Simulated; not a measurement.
TiPbO3 (tetragonal-perovskite type, space group P4mm)

```
TiPbO3
1.0
    3.85890     0.00000     0.00000
    0.00000     3.85890     0.00000
    0.00000     0.00000     4.26915
Ti Pb O
1 1 3
Direct
  0.50000   0.50000   0.46630
  0.00000   0.00000   0.00664
  0.50000   0.50000   0.87880
  0.50000   0.00000   0.37713
  0.00000   0.50000   0.37713
```

This relaxed cell (volume V₀) is scaled evenly in all directions, its shape held. The atoms relax within the cell's symmetry.

Computed with PBEsol (plane waves to 420 eV, PAW, scalar-relativistic). k mesh 9×9×8 (Γ-centred), Fermi-Dirac smearing 0.05 eV. The energy includes the smearing's −TS. Compression counts positive. Spin-orbit coupling is left out, though Pb is heavy. The PAW data are the program's earlier set. TiPbO3 is run without spin polarisation. TiPbO3 was relaxed with its symmetry unable to fall. The zero of ΔE is the relaxed starting cell.

What ΔE (meV/atom) and P (GPa) does the calculation give at V/V₀ = 0.940, 0.952, 0.964, 0.976, 0.988, 1.024, 1.036, 1.060?


```json
[
 {"V/V₀": "0.940", "ΔE (meV/atom)": "18.7", "P (GPa)": "8.5"},
 {"V/V₀": "0.952", "ΔE (meV/atom)": "11.6", "P (GPa)": "6.5"},
 {"V/V₀": "0.964", "ΔE (meV/atom)": "6.3", "P (GPa)": "4.6"},
 {"V/V₀": "0.976", "ΔE (meV/atom)": "2.7", "P (GPa)": "3.0"},
 {"V/V₀": "0.988", "ΔE (meV/atom)": "0.7", "P (GPa)": "1.4"},
 {"V/V₀": "1.024", "ΔE (meV/atom)": "2.4", "P (GPa)": "-2.5"},
 {"V/V₀": "1.036", "ΔE (meV/atom)": "5.3", "P (GPa)": "-3.6"},
 {"V/V₀": "1.060", "ΔE (meV/atom)": "14.0", "P (GPa)": "-5.5"}
]
```

(A scan under strain: stresses follow from slopes of the energy per volume, elastic moduli from its curvatures.)
